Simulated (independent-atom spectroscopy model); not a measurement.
CrAgP₂S₆: neutron scattering length density

Material: CrAgP₂S₆, density 3.202 g/cm³ (from a DFT-relaxed cell). Computed from tabulated neutron scattering lengths and cross sections; absorption goes as the wavelength, and magnetic scattering is left out.

Input settings:

```yaml
task: "neutron"
elements: ["Cr", "Ag", "P", "S"]
counts: [1, 1, 2, 6]
density: 3.202   # g/cm^3
wavelength: 0.5   # A
hydrogen: "none present"
```

Wavelength 0.5 Å.

| Item | Value |
| --- | --- |
| Scattering length density | 1.72 × 10⁻⁶ Å⁻² |
| Critical q | 0.00929 Å⁻¹ |
| Absorption coefficient | 0.0904 cm⁻¹ |
| Incoherent coefficient | 0.0115 cm⁻¹ |
| N × coherent cross section (no crystal structure) | 0.0875 cm⁻¹ |
| 1/e length, absorption and incoherent | 98.1 mm |
| X-ray scattering length density at Cu Kα (rₑNΣf₁, Henke) | 26.2 × 10⁻⁶ Å⁻² |
